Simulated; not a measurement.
Given:

TaAl:
```cif
data_AlTa
_chemical_formula_sum 'Ta1 Al1'
_space_group_name_H-M_alt 'P 1'
_space_group_IT_number 1
_cell_length_a 3.19621
_cell_length_b 3.19621
_cell_length_c 3.19621
_cell_angle_alpha 90.000
_cell_angle_beta 90.000
_cell_angle_gamma 90.000
loop_
_space_group_symop_operation_xyz
  'x, y, z'
loop_
_atom_site_label
_atom_site_type_symbol
_atom_site_fract_x
_atom_site_fract_y
_atom_site_fract_z
_atom_site_occupancy
Ta1 Ta 0.00000 0.00000 0.00000 1
Al1 Al 0.50000 0.50000 0.50000 1
```

This is the PBEsol-relaxed structure.

All from plane-wave PAW PBEsol, unless another level is named. Give the density of states at the Fermi level.

1.0 states/eV per atom (mean over ±0.08 eV).

Give the formation energy from the elements (no fitted shifts).

0.099 eV/atom.

Next, the gap with spin–orbit coupling?

none (metallic).

Space group Pm-3m (CsCl type). The start of the workflow was typed in or built on a structure type; neither database checked (COD, Materials Project) lists it. Its standing as an ambient phase is unchecked. The PBEsol relaxation kept the symmetry of its start. At this level the phase is mechanically unstable. No spin polarisation was allowed. The references are the lowest solids computed at this level, not always the standard phases. Spin–orbit coupling is left out wherever it is not named.

Potentials: the earlier of the program's two PAW sets. The files were generated under PBE; for other functionals the program regenerates the frozen cores, and for LDA and PBEsol the local potential too.
